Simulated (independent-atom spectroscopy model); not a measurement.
**X-ray reflectivity of TiN / GaAs**

Calculated: specular X-ray reflectivity by Parratt recursion with Névot-Croce roughness and Henke factors; no beam divergence or background; θ is the grazing angle of incidence, not 2θ. Photon energy 8047.8 eV; layers from the top.

```
layer  density (g/cm³)  thickness (nm)  roughness of its top (nm)
  TiN             4.95            2.69                        0.2
 GaAs             5.32       substrate                       0.62
```

(θ (°), log₁₀ R): (0.100, -0.02), (0.150, -0.02), (0.200, -0.04), (0.250, -0.06), (0.300, -0.13), (0.350, -0.91), (0.400, -1.32), (0.450, -1.62), (0.500, -1.85), (0.550, -2.05), (0.600, -2.22), (0.650, -2.38), (0.700, -2.52), (0.750, -2.64), (0.800, -2.76), (0.850, -2.87), (0.900, -2.98), (0.950, -3.08), (1.000, -3.18), (1.050, -3.27), (1.100, -3.36), (1.150, -3.44), (1.200, -3.53), (1.250, -3.61), (1.300, -3.69), (1.350, -3.76), (1.400, -3.84), (1.450, -3.91), (1.500, -3.98), (1.550, -4.05), (1.600, -4.11), (1.650, -4.17), (1.700, -4.23), (1.750, -4.29), (1.800, -4.35), (1.850, -4.40), (1.900, -4.46), (1.950, -4.51), (2.000, -4.56), (2.050, -4.61), (2.100, -4.65), (2.150, -4.70), (2.200, -4.75), (2.250, -4.79), (2.300, -4.84), (2.350, -4.88), (2.400, -4.93), (2.450, -4.97), (2.500, -5.01), (2.550, -5.06), (2.600, -5.10), (2.650, -5.14), (2.700, -5.19), (2.750, -5.23), (2.800, -5.27), (2.850, -5.31), (2.900, -5.35), (2.950, -5.39), (3.000, -5.43), (3.050, -5.47)

The reflectivity stays below one half from 0.35° on. Away from its ends the grid shows no minima deeper than 0.02 in log₁₀ R, and log₁₀ R is -5.5 at 3.05°.
